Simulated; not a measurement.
## Cs2SiTe6, settings compared

input.yaml:

```yaml
crystal:
  lattice:
    - [0.0, 5.492329, 5.492329]
    - [5.492329, 0.0, 5.492329]
    - [5.492329, 5.492329, 0.0]
  atoms:
    - { symbol: Si, position: [0.0, 0.0, 0.0] }
    - { symbol: Cs, position: [0.25, 0.25, 0.25] }
    - { symbol: Cs, position: [0.75, 0.75, 0.75] }
    - { symbol: Te, position: [0.79, 0.21, 0.21] }
    - { symbol: Te, position: [0.21, 0.79, 0.21] }
    - { symbol: Te, position: [0.21, 0.79, 0.79] }
    - { symbol: Te, position: [0.79, 0.21, 0.79] }
    - { symbol: Te, position: [0.21, 0.21, 0.79] }
    - { symbol: Te, position: [0.79, 0.79, 0.21] }
  symmetry: { tolerance: 0.0003 }
kpoints:
  mp_grid: { grid: [3, 3, 3], shift: [0, 0, 0] }
magnetization:
  spin_polarized: false
scf:
  occupations: { method: fermi_dirac }
hamiltonian:
  pseudopotentials: { kind: paw }
  xc: pbe
basis:
  ecutwfc: 420
output:
  forces: true
  stress: true
  eigenvalues: true
```

Run with:

```bash
dft run input.yaml --threads 1 --pin off --max-ram 2560MiB --backend cpu --events-out ev --progress --plain --runs-dir out
```

Origin of the cell: a known structure type with other elements, at an estimated volume, so it need not be a known compound.

The smearing width isn't typed, so it takes its default of 0.1 eV.

Output of this run (shortened):

```
SCF iter   1: F=—  HF=-53854.618155 eV  Δρ=2.48e-3  dr2=1.44e-2  defer=3
SCF iter   2: F=—  HF=-53854.623912 eV  Δρ=4.80e-4  dr2=9.67e-4  defer=5
SCF iter   3: F=—  HF=-53854.623840 eV  Δρ=2.09e-4  dr2=2.29e-4  defer=2
SCF iter   4: F=—  HF=-53854.623768 eV  Δρ=8.84e-5  dr2=2.59e-5  defer=2
SCF iter   5: F=—  HF=-53854.623724 eV  Δρ=2.35e-5  dr2=2.36e-6  defer=2
SCF iter   6: F=—  HF=-53854.623723 eV  Δρ=5.75e-6  dr2=1.21e-7  defer=2
SCF iter   7: F=-53854.623723 eV  HF=-53854.623723 eV  Δρ=8.23e-7  dr2=2.06e-9
SCF 1 converged in 7 iterations: F = -53854.623723 eV  dr2 = 2.06e-9
SCF converged after 7 iterations
Free energy (F): -53854.623723 eV
Harris-Foulkes:  -53854.623723 eV  (|F-HF|=1.31e-10)
Internal energy: -53854.483620 eV  (E = F + TS)
E sigma→0 (E₀):  -53854.553672 eV
Entropy (-TS):   -0.140103 eV (-15.567 meV/atom)
Fermi energy:    6.887154 eV
--- Per-component energies (eV) ---
  E_band       = -1769.855554
  E_kinetic    = 1436.584610
  E_local      = -10898.040597  (includes V_loc(G=0)·N_el)
  E_nonlocal   = -1771.976546
  E_hartree    = 6362.614109
  E_xc         = -1159.419837
  E_vxc        = -937.376889  (∫ρ·V_xc dr)
  E_paw        = -38621.225175  (= ΣΔE_a)
  E_vpaw       = -2324.271008  (= ΣTr[D̂ρ^β])
  E_aug_tail   = -0.001185  (compensation charges beyond the density's cutoff)
  E_ewald      = -9203.018999
  E_smearing   = -0.140103  (= −TS)
  Σ components = -53854.623723   (vs F -53854.623723, Δ=0.00e0)
--- Forces (eV/Å), atoms counted from 1 ---
  atom   1  Si     0.000000     0.000000    -0.000000
  atom   2  Cs    -0.000000     0.000000     0.000000
  atom   3  Cs     0.000000     0.000000     0.000000
  atom   4  Te     4.193990     0.000000    -0.000000
  atom   5  Te    -0.000000     4.193990    -0.000000
  atom   6  Te    -4.193990     0.000000    -0.000000
  atom   7  Te     0.000000    -4.193990    -0.000000
  atom   8  Te     0.000000    -0.000000     4.193990
  atom   9  Te     0.000000    -0.000000    -4.193990
  max |Σ_I F_I| component: 1.78e-15 eV/Å
--- Stress (GPa, compression-positive) ---
       11.408093      -0.000000      -0.000000
       -0.000000      11.408093      -0.000000
       -0.000000      -0.000000      11.408093
  P = ⅓ Tr σ = 11.4081 GPa (114.081 kbar)
```

The same input was run again with these changes:

1. `accuracy` default → medium; `total_charge` default → 1; `basis.ecutwfc` 420 → "400 eV"
2. `crystal.symmetry` { tolerance: 0.0003 } → { detect: false }; `scf.occupations.method` fermi_dirac → gaussian; `scf.occupations.width` default → 0.01; `accuracy` default → medium
3. `basis.ecutwfc` 420 → "400 eV"
4. `magnetization` { spin_polarized: false } → default; `crystal.atoms[0].spin` default → 2.0; `scf.max_iter` default → 60; typed moments: Si1 2

| run | end | SCF iterations | P (GPa) | max force component (eV/Å) | moment (μB) | ΔE(σ→0) (meV/atom) |
| --- | --- | --- | --- | --- | --- | --- |
| base | converged | 7 | 11.41 | 4.194 | – | 0 |
| 1 | converged | 8 | – | 4.118 | – | – |
| 2 | converged | 9 | 11.41 | 4.089 | – | -3.09 |
| 3 | converged | 6 | 11.41 | 4.194 | – | 0.32 |
| 4 | input refused | 0 | – | – | – | – |

Energies are compared only where functional, datasets, charge and starting cell are the same.

Caveats of the base run: no spin-orbit coupling, though heavy elements are present; the k mesh is coarse if the cell is a metal.

Run 1: charged cell with a uniform background, whose pressure depends on convention; no moments, though an odd count or open d shells may carry them; the cutoff lies below the datasets' advice.
Run 3: the cutoff lies below the datasets' advice.

The base run ran for 5 s on 1 thread of Arm Neoverse V2 (shared host), peak memory 0.58 GiB, from the program's own first density.
